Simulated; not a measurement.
## NaTl-type AcRe

Computed with an electronic-structure code (plane waves, PAW, 600 eV cutoff): PBEsol, scalar-relativistic, no spin polarisation, Γ-centred 8×8×8 mesh, 0.05 eV Gaussian smearing. The datasets are the program's generated set soft_2.

```xyz
4
Lattice="0.0000 3.7528 3.7528 3.7528 0.0000 3.7528 3.7528 3.7528 0.0000" Properties=species:S:1:pos:R:3 pbc="T T T"
Ac    5.6293    5.6293    5.6293
Ac    3.7528    3.7528    3.7528
Re    0.0000    0.0000    0.0000
Re    1.8764    1.8764    1.8764
```

The structure was built from a prototype; whether the compound forms in it isn't claimed.

The pressure at this geometry is -11.8 GPa.

Task: Which orbitals carry the states at the Fermi level, and how many states are there?

Result: Within 0.1 eV of it: Re 5d 61 %, Ac 6d 24 % (shares among the projected shells; no valence p shell of Re is among them; no valence p shell of Ac is among them). The density of states at the Fermi level is about 6.4 states/eV per cell, averaged over 0.3 eV.

Density of states (tetrahedra, averaged over 0.3 eV; states/eV per cell of 4 atoms; energy in eV from the Fermi level; projections on Löwdin-orthogonalised atomic orbitals, summed over sites):

| E | total | Re 5d | Ac 6d | Ac 5f | Re 6s | Ac 7s |
| --- | --- | --- | --- | --- | --- | --- |
| -5.80 | 0.0 | 0.0 | 0.0 | 0.0 | 0.0 | 0.0 |
| -5.50 | 0.1 | 0.0 | 0.0 | 0.0 | 0.0 | 0.0 |
| -5.20 | 0.2 | 0.0 | 0.0 | 0.0 | 0.1 | 0.1 |
| -4.90 | 0.3 | 0.0 | 0.0 | 0.0 | 0.1 | 0.1 |
| -4.60 | 0.3 | 0.0 | 0.0 | 0.0 | 0.1 | 0.1 |
| -4.30 | 0.5 | 0.0 | 0.0 | 0.0 | 0.2 | 0.2 |
| -4.00 | 0.8 | 0.0 | 0.1 | 0.0 | 0.3 | 0.2 |
| -3.70 | 3.8 | 0.5 | 1.4 | 0.1 | 1.3 | 0.3 |
| -3.40 | 2.3 | 0.4 | 0.9 | 0.1 | 0.6 | 0.0 |
| -3.10 | 2.3 | 0.6 | 0.9 | 0.1 | 0.4 | 0.1 |
| -2.80 | 2.4 | 1.0 | 0.9 | 0.1 | 0.3 | 0.0 |
| -2.50 | 1.5 | 0.8 | 0.6 | 0.1 | 0.1 | 0.0 |
| -2.20 | 3.7 | 2.2 | 0.8 | 0.1 | 0.1 | 0.4 |
| -1.90 | 8.4 | 5.5 | 1.7 | 0.3 | 0.1 | 0.5 |
| -1.60 | 7.9 | 5.9 | 1.2 | 0.3 | 0.1 | 0.2 |
| -1.30 | 9.2 | 7.2 | 1.0 | 0.4 | 0.1 | 0.2 |
| -1.00 | 3.5 | 2.4 | 0.6 | 0.2 | 0.1 | 0.1 |
| -0.70 | 5.8 | 3.6 | 1.6 | 0.3 | 0.1 | 0.1 |
| -0.40 | 8.6 | 5.0 | 2.5 | 0.4 | 0.1 | 0.2 |
| -0.10 | 6.4 | 3.8 | 1.6 | 0.5 | 0.1 | 0.3 |
| 0.20 | 4.8 | 2.8 | 1.2 | 0.4 | 0.1 | 0.2 |
| 0.50 | 6.8 | 4.2 | 1.4 | 0.6 | 0.1 | 0.2 |
| 0.80 | 7.9 | 5.4 | 1.3 | 0.6 | 0.1 | 0.2 |
| 1.10 | 4.4 | 2.2 | 1.3 | 0.5 | 0.0 | 0.1 |
| 1.40 | 1.4 | 0.3 | 0.7 | 0.2 | 0.0 | 0.0 |
| 1.70 | 0.1 | 0.0 | 0.1 | 0.0 | 0.0 | 0.0 |
| 2.00 | 0.0 | 0.0 | 0.0 | 0.0 | 0.0 | 0.0 |
| 2.30 | 0.1 | 0.0 | 0.1 | 0.0 | 0.0 | 0.0 |
| 2.60 | 3.1 | 0.9 | 1.5 | 0.4 | 0.1 | 0.1 |
| 2.90 | 6.2 | 1.5 | 2.8 | 1.1 | 0.2 | 0.2 |
| 3.20 | 7.7 | 1.6 | 3.1 | 1.8 | 0.4 | 0.3 |
| 3.50 | 7.1 | 1.0 | 2.7 | 2.3 | 0.6 | 0.2 |
| 3.80 | 6.5 | 0.8 | 2.3 | 2.6 | 0.4 | 0.1 |
| 4.10 | 5.9 | 0.7 | 1.8 | 2.8 | 0.2 | 0.1 |

These numbers lack spin–orbit coupling.

The PBEsol single point behind this (4 atoms in its input) took 22 s (wall time) on 4 threads (processor not recorded). The program was a development build.
